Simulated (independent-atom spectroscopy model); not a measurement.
**Angle-resolved photoemission from 4.8 nm Hf on SrTiO₃**

Model calculation of the angle-resolved photoelectron peak ratio of a uniform film on a substrate, with effective attenuation lengths from TPP-2M inelastic mean free paths (nominal band gaps) corrected for elastic scattering by the single-scattering albedo, Dirac-Hartree-Slater cross sections, magic-angle geometry in the dipole approximation. Angles are from the surface normal. Film Hf (11.95 g/cm³) on SrTiO₃ (5.12 g/cm³), photon energy 1253.6 eV, peaks Hf 4d5/2 (film) and O 1s (substrate).

Attenuation lengths: 1.64 nm for the film peak in the film, 1.25 nm for the substrate peak in the film and 1.25 nm in the substrate.

The ratio is R = R∞·[1 − exp(−d/(L_f cos θ))]/exp(−d/(L_s cos θ)), with L_f and L_s the first two lengths and R∞ = 2.734 the ratio of the bulk signals, which holds the third.

```tsv
emission angle (°)	film/substrate ratio
0	121
10	128
20	156
30	223
```
